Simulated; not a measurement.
Input:

Input:
```yaml
crystal:
  lattice:
    - [2.972723357, 0.0, 0.0]
    - [0.0, 2.972723357, 0.0]
    - [0.0, 0.0, 2.972723357]
  atoms:
    - { symbol: Al, position: [0.0, 0.0, 0.0] }
    - { symbol: Os, position: [0.5, 0.5, 0.5] }
kpoints:
  mp_grid: { grid: [14, 14, 14] }
  band_path:
    path:
      - [[0.0, 0.0, 0.0], [0.0, 0.5, 0.0], [0.5, 0.5, 0.0], [0.0, 0.0, 0.0], [0.5, 0.5, 0.5], [0.0, 0.5, 0.0]]  # Γ-X-M-Γ-R-X
      - [[0.5, 0.5, 0.5], [0.5, 0.5, 0.0]]  # R-M
    npoints: 18
basis: { xc_grid: 2 }
hamiltonian:
  xc: lda
  pseudopotentials: { kind: paw }
scf:
  n_extra_bands: 8
  convergence: { dr2_threshold: 0.0000000001 }
  occupations: { method: gaussian, width: 0.1 }
checkpoint: { write: metal.run }
output:
  forces: true
  stress: true
  eigenvalues: true
  cutoff_correction: 700 eV
  dos:
    e_range: [-15.0, 12.0]
    de: 0.05
    nscf_kmesh: { grid: [21, 21, 21] }
    projected: { site_lists: { cell: [Al, Os] } }
```

Output (shortened):

```
Pseudopotential: Al, paw, valence charge 3
Pseudopotential: Os, paw, valence charge 16
Functional definition: SPW92
Crystal: 2 atoms, lattice volume = 26.270 Å³
Basis set: ecut = 420 eV, 485 PW (Γ), exchange–correlation on 40×40×40 points (8 copies of the dense FFT grid, shifted against one another)
Bands: 18, of which v1, the nominal top of the filled ones, is band 10 counted from 1 (9 counted from 0)
Symmetry: 48 space group operations
Space group: Pm-3m (ITA 221), of the structure as read, at distance tolerance 3.0e-5 Å
k-points: 120 of 2744
SCF iter   1: F=—  HF=-11632.134758 eV  |F-HF|=—  |Δ(HF+E_count)|=         —  Δρ=7.51e-3  dr2=3.69e-3  ethr=1.77e-3  ⟨swp⟩=4.9  Hψ=10815  notcnv=0  defer=84
preconditioner: auto → none
SCF iter   2: F=—  HF=-11632.134024 eV  |F-HF|=—  |Δ(HF+E_count)|=   7.34e-4  Δρ=4.09e-3  dr2=1.24e-3  ethr=1.94e-5  ⟨swp⟩=1.0  Hψ=3120  notcnv=0  defer=111
SCF iter   3: F=—  HF=-11632.133668 eV  |F-HF|=—  |Δ(HF+E_count)|=   3.56e-4  Δρ=1.84e-4  dr2=3.62e-6  ethr=6.54e-6  ⟨swp⟩=1.0  Hψ=1855  notcnv=0  defer=111
SCF iter   4: F=—  HF=-11632.133665 eV  |F-HF|=—  |Δ(HF+E_count)|=   3.22e-6  Δρ=3.00e-5  dr2=2.05e-7  ethr=1.90e-8  ⟨swp⟩=2.3  Hψ=2617  notcnv=0  defer=111
SCF iter   5: F=—  HF=-11632.133666 eV  |F-HF|=—  |Δ(HF+E_count)|=   6.14e-7  Δρ=3.80e-6  dr2=1.46e-9  ethr=1.08e-9  ⟨swp⟩=2.5  Hψ=2856  notcnv=0  defer=111
SCF iter   6: F=-11632.133666 eV  HF=-11632.133666 eV  |F-HF|=1.82e-12  |Δ(HF+E_count)|=  3.71e-10  Δρ=5.74e-7  dr2=2.80e-11  ethr=1.00e-12  ⟨swp⟩=7.7  Hψ=8887  notcnv=0
SCF 1 converged in 6 iterations: F = -11632.133666 eV  dr2 = 2.80e-11
NSCF: frozen V_eff on 110 k-points
NSCF: frozen V_eff on 286 k-points
SCF converged after 6 iterations
Free energy (F): -11632.133666 eV
Harris-Foulkes:  -11632.133666 eV  (|F-HF|=1.82e-12)
Internal energy: -11632.127949 eV  (E = F + TS)
E sigma→0 (E₀):  -11632.130807 eV
Entropy (-TS):   -0.005717 eV (-2.859 meV/atom)
Estimated correction to a cutoff of 700 eV: -0.002354 eV
Fermi energy:    17.810879 eV
--- Per-component energies (eV) ---
  E_band       = -137.544142
  E_kinetic    = 593.760767
  E_local      = -1261.936316  (includes V_loc(G=0)·N_el)
  E_nonlocal   = 16.034362
  E_hartree    = 526.132154
  E_xc         = -307.241868
  E_vxc        = -316.793879  (∫ρ·V_xc dr)
  E_paw        = -9191.804601  (= ΣΔE_a)
  E_vpaw       = -220.873407  (= ΣTr[D̂ρ^β])
  E_aug_tail   = -0.000093  (compensation charges beyond the density's cutoff)
  E_ewald      = -2007.490806
  E_core_change = 0.418451  (= ΣΔE_core)
  E_smearing   = -0.005717  (= −TS)
  E_closure    =  0.000000  (closes the sum)
  Σ components = -11632.133666   (vs F -11632.133666, Δ=0.00e0)
  [band-id]    e_kinetic+e_local+e_nonlocal+2·e_hartree+e_vxc+e_vpaw+e_augmentation_tail = -137.544257   (vs E_band -137.544142, Δ=-1.15e-4)
--- Forces (eV/Å), atoms counted from 1 ---
  atom   1  Al     0.00000000     0.00000000     0.00000000
  atom   2  Os     0.00000000     0.00000000     0.00000000
  max |Σ_I F_I| component: 0.0 eV/Å
--- Stress (GPa, compression-positive) ---
       -0.000060       0.000000       0.000000
        0.000000      -0.000060       0.000000
        0.000000       0.000000      -0.000060
  P = ⅓ Tr σ = -0.0001 GPa (-0.001 kbar)
--- Band table (eV; the first three rows and the last of 120) ---
  k-point 0: bands = ["-67.4226", "-26.7659", "-26.7659", "-26.7659", "6.7480", "13.4903", "13.4903", "18.2530", "18.2530", "18.2530", "23.4724", "23.4724", "23.4724", "29.4833", "29.4833", "31.3186", "36.9244", "36.9244"]
  k-point 1: bands = ["-67.4222", "-26.7780", "-26.7649", "-26.7649", "6.8561", "13.5295", "13.5358", "18.0747", "18.0747", "18.2699", "23.0164", "23.7189", "23.7189", "29.1256", "29.7666", "31.7181", "36.7782", "36.7782"]
  k-point 2: bands = ["-67.4208", "-26.8116", "-26.7622", "-26.7622", "7.1743", "13.6391", "13.6421", "17.6389", "17.6389", "18.3178", "22.0391", "24.3585", "24.3585", "28.2637", "30.1532", "32.9980", "36.1675", "36.1675"]
  k-point 119: bands = ["-67.3946", "-26.9516", "-26.9516", "-26.9516", "12.4463", "12.4463", "12.4463", "20.0335", "20.2098", "20.2098", "21.4271", "21.4271", "21.4271", "26.7097", "27.9093", "27.9093", "27.9093", "42.9730"]
```

Cost: about 12 core-seconds (a rough figure) on shared cores.

The workflow started from a Materials Project entry (that database holds measured and hypothetical structures alike); the Crystallography Open Database copy checked does not list it. With Al and Os taken as one species the cell has the higher symmetry Im-3m, so it may be an ordered model of a mixed-site phase. Its standing as an ambient phase is unchecked. Symmetry was held in the LDA relaxation; of distortions, only those at the zone centre were tested. The run is not spin-polarised. Scalar-relativistic: spin–orbit coupling is off unless named, which matters more the heavier the elements.

Potentials: the later of the program's two PAW sets.

The program is a plane-wave DFT code.
